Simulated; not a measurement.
NiSe (R3m), relaxed with r²SCAN (plane waves, PAW): a = b = 9.945 Å, c = 3.318 Å, α = β = 90.00°, γ = 120.00°.

ΔH_f (eV/atom): -0.33

**Question.** The same phase is relaxed and computed with PBE in the same code. What are the cell and these values now?

**Answer.** a = b = 10.020 Å, c = 3.340 Å, α = β = 90.00°, γ = 120.00°.

- ΔH_f (eV/atom): -0.28

Standing as an ambient phase not checked: NiSe, R3m (Ni on 9b, Se on 9b). All cells were relaxed under the symmetry of their starts (and spin orders); stability against distortions was not tested throughout. Rows with no word on spin ran without spin polarisation. Scalar-relativistic: spin–orbit coupling is off unless named, which matters more the heavier the elements.

Potentials: the later of the program's two PAW sets.

The program is a plane-wave DFT code.

Formation energies count from the lowest solids of the elements computed at the same level, not from gases.
